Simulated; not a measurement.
CaH2O2 in space group P-3m1 (No. 164; Ca on 1a, H on 2d, O on 2d) at seven volumes, LDA (plane waves, PAW), shape and atoms relaxed at each. One row is withheld.

| V (Å³/atom) | P (GPa) | gap on the k-mesh (eV) |
|---|---|---|
| 8.906 | ? | ? |
| 9.199 | 3.77 | 4.64 |
| 9.493 | 1.68 | 4.49 |
| 9.786 | 0.00 | 4.35 |
| 10.080 | -1.30 | 4.22 |
| 10.374 | -2.32 | 4.09 |
| 10.667 | -3.03 | 3.97 |

### Question
Fit the shown pressures and predict the withheld one.

### Answer
Third-order Birch–Murnaghan: P = (3/2)B₀(x^(7/2) − x^(5/2))[1 + (3/4)(B′ − 4)(x − 1)] with x = (V₀/V)^(2/3). Least squares on the six rows gives V₀ = 9.786 Å³/atom, B₀ = 48.86 GPa, B′ = 7.35. At V = 8.906, x = 1.0648 and P = 6.47 GPa. The run itself gave 6.36 GPa.

### Question
Do the same for the gap.

### Answer
A parabola in y = ln(V/V₀) gives E_g = 4.35 + (-4.6)y + (2)y² eV; at y = -0.0942 that is 4.80 eV. The run gave 4.80 eV.

The workflow started from a Materials Project entry (that database holds measured and hypothetical structures alike); the Crystallography Open Database files this formula in space group No. 164, but the cells were not matched. Its standing as an ambient phase is unchecked. The LDA relaxation kept the symmetry of its start; whether a distortion lowers the energy is not shown. A crystal of weakly bound layers computed without a dispersion correction: the cell and the soft elastic constants depend strongly on that.

Potentials: the later of the program's two PAW sets.
